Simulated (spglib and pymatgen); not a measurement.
MgTe: one structure

```yaml
crystal:
  lattice:
    - [0.00000, 3.23200, 3.23200]
    - [3.23200, 0.00000, 3.23200]
    - [3.23200, 3.23200, 0.00000]
  atoms:
    - { symbol: Mg, position: [0.00000, 0.00000, 0.00000] }
    - { symbol: Te, position: [0.25000, 0.25000, 0.25000] }
```

**Question.** Compute the reciprocal basis b1, b2, b3 (a_i·b_j = 2π δ_ij).

**Answer.** rows in 1/Å:
```
-0.9720   0.9720   0.9720
 0.9720  -0.9720   0.9720
 0.9720   0.9720  -0.9720
```

Zone volume 3.674 Å⁻³.

**Question.** Reduce the Γ-centred 9×9×9 Monkhorst–Pack mesh by symmetry and time reversal: how many points are left?

**Answer.** 35 of 729.

**Question.** Give a standard band path and its points in this reciprocal basis.

**Answer.** This is not unique; one that fits is the path of Hinuma et al. (seekpath, lattice type cF2): Γ–X, X–U, K–Γ, Γ–L, L–W, W–X.

```json
[
 {"point": "Γ", "k1": "0.0000", "k2": "0.0000", "k3": "0.0000"},
 {"point": "X", "k1": "0.5000", "k2": "0.0000", "k3": "0.5000"},
 {"point": "U", "k1": "0.6250", "k2": "0.2500", "k3": "0.6250"},
 {"point": "K", "k1": "0.3750", "k2": "0.3750", "k3": "0.7500"},
 {"point": "L", "k1": "0.5000", "k2": "0.5000", "k3": "0.5000"},
 {"point": "W", "k1": "0.5000", "k2": "0.2500", "k3": "0.7500"}
]
```

Structure: Materials Project mp-13033, relaxed with DFT. Worked out with spglib and pymatgen to 0.01 Å.
